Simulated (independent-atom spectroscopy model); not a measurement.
Dy₂Co₃Si₅: X-ray fluorescence

Material: Dy₂Co₃Si₅, density 7.33 g/cm³ (from a DFT-relaxed cell). Calculated with the Sherman equation for a thick sample under monochromatic light: primary fluorescence only, ideal detector. Only a fixed set of main lines is modelled (Kα, Kβ; from Sc Lℓ, Lη, Lα, Lβ1-4,6,15, Lγ1-3; from Gd Mα and Mβ, which are rough), and Siegbahn partners within 80 eV are merged at their weighted mean. Lines under 1 keV or 0.3 % are left out.

Conditions: 59.54 keV photons, incidence 60°, take-off 40° from the surface.

```csv
energy (keV),assignment,relative intensity,depth (μm)
6.491,"Dy Lα1,2",1.1,5.6
7.248,Dy Lβ1,0.79,7.4
45.208,Dy Kα2,54.9,99
45.998,Dy Kα1,100.0,100
51.947,Dy Kβ3,12.0,110
52.113,Dy Kβ1,23.3,110
53.482,Dy Kβ2,8.2,120
```

The depth is the 1/e sampling depth of each line in this geometry.

No peak is listed for Co, Si: its lines are not excited, lie outside the range or fall under the cut.
